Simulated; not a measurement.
### Question
Monolayer Cr2CF2 (M2XT2 MXene (hcp sites)-type, P-3m1 in the vacuum cell, 5 atoms) is relaxed with PBE in a plane-wave PAW code. What in-plane lattice and thickness result?

### Answer
a = 2.917 Å; 4.84 Å between the outermost nuclei.

Electronic character: metallic. Work function: 6.19 eV. Magnetic order: ferromagnetic. Net moment: 0.81 μB per atom.

The layer was typed in or built on a layer type; whether it exists free-standing was not checked. The cell was relaxed with PBE under the symmetry of its start; its stability against distortions is not shown here. The final state is ferromagnetic, chosen from 4 collinear starts compared on coarse meshes (ties went to the first, and starts can fall back to one state), not a proven ground state. No Hubbard U is applied. The compound may be a true metal, but semilocal functionals without U, or a wrong spin order, can also close a gap.

Potentials: the later of the program's two PAW sets.
